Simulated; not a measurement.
A starting guess for Hf3Ge:

```yaml
crystal:
  lattice:
    - [0.00000, 3.73765, 3.73765]
    - [3.73765, 0.00000, 3.73765]
    - [3.73765, 3.73765, 0.00000]
  atoms:
    - { symbol: Ge, position: [0.00000, 0.00000, 0.00000] }
    - { symbol: Hf, position: [0.50000, 0.50000, 0.50000] }
    - { symbol: Hf, position: [0.25000, 0.25000, 0.25000] }
    - { symbol: Hf, position: [0.75000, 0.75000, 0.75000] }
```

**Question.** What pressure does DFT-PBE with PAW potentials find here?

**Answer.** -16.6 GPa.

**Question.** Cell and atoms are relaxed under the start's symmetry. What changes?

**Answer.** The volume shrinks by 23.2 % and the energy changes by -387 meV/atom; space group Fm-3m. Structure at the end of this first relaxation, on a coarse k-mesh:
```yaml
crystal:
  lattice:
    - [0.00000, 3.42312, 3.42312]
    - [3.42312, 0.00000, 3.42312]
    - [3.42312, 3.42312, 0.00000]
  atoms:
    - { symbol: Ge, position: [0.00000, 0.00000, 0.00000] }
    - { symbol: Hf, position: [0.50000, 0.50000, 0.50000] }
    - { symbol: Hf, position: [0.25000, 0.25000, 0.25000] }
    - { symbol: Hf, position: [0.75000, 0.75000, 0.75000] }
```

A made-up cell: these elements were put on the sites of a structure type; neither database checked (COD, Materials Project) lists it. Its standing as an ambient phase is unchecked. The PBE relaxation kept the symmetry of its start; whether a distortion lowers the energy is not shown. No spin polarisation was allowed. Spin–orbit coupling is left out wherever it is not named.

Potentials: the later of the program's two PAW sets.
